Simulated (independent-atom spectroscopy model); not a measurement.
X-ray reflectivity of B₄C / GaAs

Simulated: specular X-ray reflectivity by Parratt recursion with Névot-Croce roughness and Henke factors; no beam divergence or background; θ is the grazing angle of incidence, not 2θ. Photon energy 17479.3 eV; layers from the top.

```tsv
layer	density (g/cm³)	thickness (nm)	roughness of its top (nm)
B₄C	2.48	4.46	0.71
GaAs	5.32	substrate	0.55
```

| θ (°) | log₁₀ R |
| --- | --- |
| 0.1 | -0.02 |
| 0.15 | -0.56 |
| 0.2 | -2.13 |
| 0.25 | -3.62 |
| 0.3 | -3.44 |
| 0.35 | -3.23 |
| 0.4 | -3.27 |
| 0.45 | -3.45 |
| 0.5 | -3.72 |
| 0.55 | -4.08 |
| 0.6 | -4.57 |
| 0.65 | -5.24 |
| 0.7 | -5.85 |
| 0.75 | -5.63 |
| 0.8 | -5.48 |
| 0.85 | -5.50 |
| 0.9 | -5.64 |
| 0.95 | -5.87 |
| 1 | -6.19 |
| 1.05 | -6.58 |
| 1.1 | -6.99 |
| 1.15 | -7.28 |
| 1.2 | -7.40 |
| 1.25 | -7.48 |
| 1.3 | -7.61 |
| 1.35 | -7.80 |
| 1.4 | -8.05 |
| 1.45 | -8.34 |
| 1.5 | -8.65 |
| 1.55 | -8.95 |

The reflectivity stays below one half from 0.15° on. Away from its ends the grid shows 2 minima deeper than 0.02 in log₁₀ R, and log₁₀ R is -9.0 at 1.55°.
